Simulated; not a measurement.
## A plane-wave run on HfC

The input, for the program (plane waves, PAW):

```yaml
crystal:
  lattice:
    - [0.02373193, 2.47964047, 2.42834636]
    - [2.44806244, 0.02970905, 2.42236823]
    - [2.48313365, 2.50873456, -0.00536216]
  atoms:
    - { symbol: C, position: [0.870803, 0.953031, 0.034039] }
    - { symbol: Hf, position: [0.569968, 0.402859, 0.485213] }
kpoints:
  mp_grid: { grid: [6, 6, 6], shift: [0.5, 0.0, 0.5] }
magnetization:
  spin_polarized: false
scf:
  occupations: { method: cold, width: 0.0441 }
  lower_state_search: "off"
  max_iter: 200
hamiltonian:
  pseudopotentials: { kind: paw }
  xc: r2scan
basis:
  ecutwfc: 500
  fft_grid_basis: typed
output:
  forces: true
  stress: true
  eigenvalues: true
  bader: true
  populations: true
  elf: true
  write_potential: true
  volumetric_format: npy
  dos:
    e_range: [-12, 8]
    de: 0.05
    projected: { site_lists: { C: [C], Hf: [Hf] } }
checkpoint:
  read: saved_state
```

Run as

```sh
dft run input.yaml --threads 1 --pin off --max-ram 2560MiB --backend cpu --events-out ev --progress --plain --runs-dir out
```

The run starts from an earlier solution of this cell. 

Output (shortened):

```
Free energy (F): -15985.9214 eV
Harris-Foulkes:  -15985.9214 eV  (|F-HF|=2.32e-7)
Internal energy: -15985.9214 eV  (E = F + TS)
E sigma→0 (E₀):  -15985.9214 eV
Fermi energy:    17.1212 eV
--- Per-component energies (eV) ---
  E_band       = -14.2560
  E_kinetic    = 507.1719
  E_local      = -5489.0004  (includes V_loc(G=0)·N_el)
  E_nonlocal   = -1222.1089
  E_hartree    = 2556.1097
  E_xc         = -329.7401
  E_vxc        = -356.7997  (∫ρ·V_xc dr)
  E_paw        = -7051.7664  (= ΣΔE_a)
  E_vpaw       = 1416.6859  (= ΣTr[D̂ρ^β])
  E_aug_tail   = 0.0000  (compensation charges beyond the density's cutoff)
  E_vtau       = 17.5747  (kinetic-family band-sum trace: ∫τ·v_τ [+ j·A + Jᵃ·Aᵃ] dr)
  E_ewald      = -4956.8839
  E_core_change = 0.2967  (= ΣΔE_core)
  E_smearing   = 0.0000  (= −TS)
--- Forces (eV/Å), atoms counted from 1 ---
  atom   1  C     -0.4422     1.2991     1.7290
  atom   2  Hf     0.4423    -1.2992    -1.7291
--- Stress (GPa, compression-positive) ---
      -19.9684      -2.2948       2.2957
       -2.2948     -11.7505      -2.1105
        2.2958      -2.1105      -6.3367
  P = ⅓ Tr σ = -12.6852 GPa (-126.852 kbar)
```

Origin: a known structure type with other elements, at an estimated volume, so it need not be a known compound. Caveats: atoms or cell far from equilibrium.

The run behind this (2 atoms in its input) needed 26 s on one thread (processor not recorded). The program was a development build.
